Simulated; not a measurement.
Each is relaxed and computed with plane-wave PAW PBE. Which is the only metal?
A. GaSb, P6_422 (Ga on 3c, Sb on 3d)
B. AlP, P6_422 (Al on 3c, P on 3d)
C. GaN, wurtzite
D. Ga2O3, corundum

A, GaSb, P6_422 (Ga on 3c, Sb on 3d). GaSb: metal; Ga2O3: gap 2.40 eV (indirect); GaN: gap 1.71 eV (direct); AlP: gap 0.95 eV (indirect). Typed or built starts, not in the databases checked: GaSb, P6_422 (Ga on 3c, Sb on 3d); AlP, P6_422 (Al on 3c, P on 3d). Not the usual ambient phase: Ga2O3, corundum (the usual one is monoclinic β-Ga2O3); GaSb, P6_422 (Ga on 3c, Sb on 3d); AlP, P6_422 (Al on 3c, P on 3d). All cells were relaxed under the symmetry of their starts (and spin orders); stability against distortions was not tested throughout. Scalar-relativistic: spin–orbit coupling is off unless named, which matters more the heavier the elements.

Potentials: the earlier of the program's two PAW sets.
